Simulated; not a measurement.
## NaTl-type RaAl

Level of theory: DFT, PBE, scalar-relativistic, no spin polarisation; plane waves to 600 eV with PAW datasets, 5×5×5 k-mesh, Gaussian smearing of 0.05 eV. The datasets are the program's generated set soft_2.

```xyz
8
Lattice="0.0000 8.3862 8.3862 4.1931 0.0000 4.1931 4.1931 4.1931 0.0000" Properties=species:S:1:pos:R:3 pbc="T T T"
Ra    6.2896    6.2896    6.2896
Ra    4.1931    4.1931    4.1931
Al    0.0000    0.0000    0.0000
Al    2.0965    2.0965    2.0965
Ra    6.2896   10.4827   10.4827
Ra    4.1931    8.3862    8.3862
Al    0.0000    4.1931    4.1931
Al    2.0965    6.2896    6.2896
```

This is a trial structure made by placing the elements on a prototype's sites, so it needn't be the stable form.

The cell above (space group Fd-3m at a tolerance of 0.05 Å) comes from a relaxation within its symmetry on a finer mesh. All atoms were then moved at random (spread 0.10 Å) and the cell was relaxed without symmetry at fixed volume.

**Question.** What does it relax into?

**Answer.** It doesn't stay. The energy falls by 346.0 meV/atom and the symmetry goes from Fd-3m to C2/c (No. 15, tolerance 0.05 Å). It stays metallic.

The relaxed cell:

```
CELL_PARAMETERS angstrom
1.09263 8.38265 6.53777
4.90744 -0.16968 3.98488
4.73780 4.73768 -0.00004
ATOMIC_POSITIONS crystal
Ra 0.35344 0.76485 0.91247
Ra 0.26883 0.46108 0.64901
Al 0.97106 0.05383 0.89706
Al 0.15122 0.17201 0.36826
Ra 0.85342 0.76483 0.61621
Ra 0.76885 0.46092 0.35278
Al 0.47113 0.05394 0.10724
Al 0.65115 0.17193 0.15809
```

Conventional cell at that tolerance: a = 10.73 Å, b = 6.70 Å, c = 8.33 Å, α = 90.00°, β = 99.73°, γ = 90.00°.

| step (a selection, trial steps included) | E − E(end) (meV/atom) |
| --- | --- |
| 1 | 390.1 |
| 2 | 331.6 |
| 3 | 271.2 |
| 4 | 172.2 |
| 5 | 68.4 |
| 6 | 25.4 |
| 7 | 3.8 |
| 8 | 0.6 |
| 9 | 0.6 |
| 10 | 0.0 |
| 11 | 0.0 |

These numbers lack spin–orbit coupling. The k-mesh is coarse, so small energy differences aren't converged.

Wall time of the runs with 8 atoms in the input, where recorded: PBE single point, 39 s; PBE fixed-volume relaxation, 40 min. They ran on 2 threads (processor not recorded). The times give a sense of scale, and aren't a controlled comparison. The program was a development build.
